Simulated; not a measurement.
Data:

K₂Sn₂O₃:
```cif
data_K8O12Sn8
_chemical_formula_sum 'K8 Sn8 O12'
_space_group_name_H-M_alt 'I213'
_space_group_IT_number 199
_space_group_name_Hall 'I 2b 2c 3'
_cell_length_a 8.36051
_cell_length_b 8.36051
_cell_length_c 8.36051
_cell_angle_alpha 90.000
_cell_angle_beta 90.000
_cell_angle_gamma 90.000
loop_
_atom_site_label
_atom_site_type_symbol
_atom_site_symmetry_multiplicity
_atom_site_Wyckoff_symbol
_atom_site_fract_x
_atom_site_fract_y
_atom_site_fract_z
_atom_site_occupancy
K1 K 8 a 0.24081 0.24081 0.24081 1
Sn1 Sn 8 a 0.00503 0.00503 0.00503 1
O1 O 12 b 0.01696 0.50000 0.25000 1
```
(The calculation used a cell of 14 atoms; values per cell refer to that cell.)

This is the r²SCAN-relaxed structure.

Q: All from r²SCAN (plane waves, PAW), unless another level is named. Predict the Bader charges.

A: K +0.82, Sn +1.25, O -1.38 e.

Space group I2_13. The workflow started from a Materials Project entry (that database holds measured and hypothetical structures alike); the Crystallography Open Database copy checked does not list it. COD files the formula under space group No. 166, so this cell is another polymorph or a model. Its standing as an ambient phase is unchecked. Symmetry was held in the r²SCAN relaxation; its stability against distortions is not shown here. Scalar-relativistic: spin–orbit coupling is off unless named, which matters more the heavier the elements.

Potentials: the later of the program's two PAW sets.
